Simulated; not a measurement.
# Is this K2Ca3Cl stable against decomposition?

All numbers below come from DFT PBE, scalar-relativistic, plane waves, PAW. All cells share a 420 eV cutoff and Γ-centred k meshes spaced at most about 0.3 Å⁻¹ (about 0.25 or finer for metals, 2π included). No spin polarisation.

Energies over the elements count from the elements' standard structures at the same level (Cl₂ as a molecule), with no fitted energy shifts.

Temperature and zero-point effects are left out. A magnetic state wasn't ruled out in cells without spin, among them K2Ca3Cl P-3m1.

The competitors are the elements and 7 reference phases of this chemical system (from databases or known types: CaCl, CaCl2, K3Ca, KCa3, KCaCl3, KCl, KCl3), relaxed at the same level; other known phases may be missing.

The candidate was reached from: Ca2H3Br type (P-3m1).

```xyz
6
Lattice="6.0075 0.0000 0.0000 -3.0037 5.2026 0.0000 0.0000 0.0000 9.6395" Properties=species:S:1:pos:R:3 pbc="T T T"
K     3.0037    1.7342    3.5133
K     0.0000    3.4684    6.1261
Ca    3.0037    1.7342    8.7455
Ca    0.0000    3.4684    0.8939
Ca    0.0000    0.0000    0.0000
Cl    0.0000    0.0000    4.8197
```

Problem. Into what would it decompose?

Solution. Its formation energy is -0.282 eV/atom. The lowest competing mixture at this composition is this:

| phase | space group | source | share of atoms | ΔE_f (eV/atom) |
| --- | --- | --- | --- | --- |
| K | - | element | 0.1667 | -0.0013 |
| Ca | - | element | 0.5000 | 0.000 |
| KCl | Fm-3m (No. 225) | COD | 0.3333 | -1.999 |

The lowest database cell of K (-0.0013) lies slightly below the reference, hence the non-zero entry.

The mixture lies at -0.666 eV/atom, and the candidate lies 0.38 eV/atom above it. The candidate matches no cell in the subsets of the Crystallography Open Database and the Materials Project at hand. A phase this far over the hull is unlikely to be made.
